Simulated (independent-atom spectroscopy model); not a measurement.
**Electron backscattering and penetration of LaP₁₂Ru₄**

Material: LaP₁₂Ru₄, density 5.761 g/cm³ (from a DFT-relaxed cell). Simulated by single-scattering Monte Carlo in a thick homogeneous target (6000 tracks per energy, so values carry statistical noise): Dirac partial-wave elastic cross sections of free atoms and continuous slowing down by the Joy-Luo formula, without straggling or secondary electrons. Tracks are followed down to 3 % of the beam energy or 100 eV, whichever is larger.

Beam tilt 0° from the normal.

```
beam (keV)  backscatter coefficient  mean exit energy / beam energy  depth holding 99 % of tracks (nm)  median deposition depth (nm)  radius holding 90 % of exits (nm)
         3                     0.30                            0.69                                 80                            25                                 40
         5                     0.29                            0.69                                170                            54                                 90
        30                     0.30                            0.69                               3100                           970                               1800
```

Run: 1.1 s of CPU time on 1 thread of Intel(R) Xeon(R) Processor @ 2.60GHz (shared host), peak memory 0.87 GiB.
